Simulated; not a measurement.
GaBO3 in space group R-3c (No. 167; Ga on 6b, B on 6a, O on 18e) at seven volumes, DFT-PBEsol with PAW potentials, shape and atoms relaxed at each. One row is withheld.

```tsv
V (Å³/atom)	P (GPa)	gap on the k-mesh (eV)
7.828	22.95	5.22
8.086	?	?
8.344	6.43	4.55
8.602	0.01	4.16
8.860	-5.41	3.81
9.118	-9.98	3.47
9.376	-13.82	3.14
```

### Question
Fit the shown pressures and predict the withheld one.

### Answer
P = (3/2)B₀(x^(7/2) − x^(5/2))[1 + (3/4)(B′ − 4)(x − 1)] with x = (V₀/V)^(2/3). Least squares on the six rows gives V₀ = 8.603 Å³/atom, B₀ = 196 GPa, B′ = 4.60. At V = 8.086, x = 1.0422 and P = 14.01 GPa. The run itself gave 14.01 GPa.

### Question
Do the same for the gap.

### Answer
A parabola in y = ln(V/V₀) gives E_g = 4.17 + (-11.7)y + (-5)y² eV; at y = -0.0620 that is 4.87 eV. The run gave 4.93 eV, so a parabola through the other six rows misses this one; the band edges may move to other bands or points under compression, which was not checked here.

The workflow started from a Materials Project entry (that database holds measured and hypothetical structures alike); the Crystallography Open Database files this formula in space group No. 167, but the cells were not matched. Whether it is the stable phase at ambient conditions was not checked. Symmetry was held in the PBEsol relaxation; phonons on a q-mesh show no instability. Scalar-relativistic: spin–orbit coupling is off unless named, which matters more the heavier the elements.

Potentials: the later of the program's two PAW sets.
